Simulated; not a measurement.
## Te2Os and its competing phases

Theory: DFT PBE, scalar-relativistic, plane waves, PAW. Settings: cutoff 420 eV, Γ-centred meshes spaced at most about 0.3 Å⁻¹, and about 0.25 Å⁻¹ or finer for metals (2π included), Gaussian smearing. Spin is collinear in cells that carry moments; the others ran without spin or lost their moments.

Energies over the elements count from the elements' standard structures at the same level, with no fitted energy shifts.

Temperature and zero-point effects are left out. Spin–orbit coupling, which can matter for Os and Te, is left out. The reference form of Te is held partly by dispersion forces, which this level lacks. Another magnetic order may lie lower.

The competitors are the elements and 2 reference phases of this chemical system (from databases or known types: Te2Os, TeOs), relaxed at the same level; other known phases may be missing.

The candidate was reached from: AgTe2 type. Only a and b repeat, and vacuum parts the sheet from its images along c.

```xyz
3
Lattice="2.9937 0.0000 0.0000 0.0000 2.9937 0.0000 0.0000 0.0000 34.5989" Properties=species:S:1:pos:R:3 pbc="T T F"
Te    0.0000    0.0000   12.5718
Te    0.0000    0.0000    7.4282
Os    0.0000    0.0000   10.0000
```

**Question.** Where does it stand against these competitors?

**Answer.** Not the lowest form: another structure of the same formula lies lower. Its formation energy is 0.854 eV/atom. The lowest competing phase at this composition is this:

| phase | space group | source | share of atoms | ΔE_f (eV/atom) |
| --- | --- | --- | --- | --- |
| Te2Os | Pa-3 (No. 205) | COD | 1.0000 | -0.049 |

The candidate lies 0.90 eV/atom above this phase. The rivals are bulk phases, so the margin includes the cost of making a free sheet. It holds Te–Te nets (shortest 2.99 Å). It carries parallel moments up to 0.4 μB.
